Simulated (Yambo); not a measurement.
Yambo run on K2Te (anti-fluorite, space group Fm-3m, No. 225). The wavefunctions are PBE (stringent potentials; pw.x of Quantum ESPRESSO, ONCV potentials, without SOC) ones on a 2×2×2 mesh (21 occupied bands); a = b = c = 5.720 Å, α = β = γ = 60.00°.

Yambo input:

```
rim_cut
gw0
dyson
el_el_corr
HF_and_locXC
cohsex
em1s
RandQpts= 1000000
RandGvec= 1 Ry
EXXRLvcs= 106.6 Ry
VXCRLvcs= 426.4 Ry
Chimod= "HARTREE"
% BndsRnXs
 5 | 373 |
%
NGsBlkXs= 12 Ry
% LongDrXs
 1.0 | 1.0 | 1.0 |
%
ExtendOut
% QPkrange
 1 | 1 | 21 | 22 |
 2 | 2 | 21 | 21 |
%
```

k points by index: 1 = Γ, 2 = L.

Table of the .qp output:

```
#    K-point    Band    Eo [eV]    E [eV]    E-Eo [eV]    Vxc [eV]    Vnlxc [eV]    Sc|Eo [eV]    Re(Z)    Im(Z)
#
    1    21    -0.063560    -3.406903    -3.343344    -11.21559    -13.76934    -0.789594    1.000000    0.000000
    1    22    2.262443    1.557263    -0.705180    -6.362087    -3.113281    -3.953986    1.000000    0.000000
    2    21    0.000000    -3.324281    -3.324281    -11.40084    -13.97377    -0.751348    1.000000    0.000000
```
(The two width columns are left out.) Convergence of these settings isn't established.

Geometry relaxed with PBEsol.
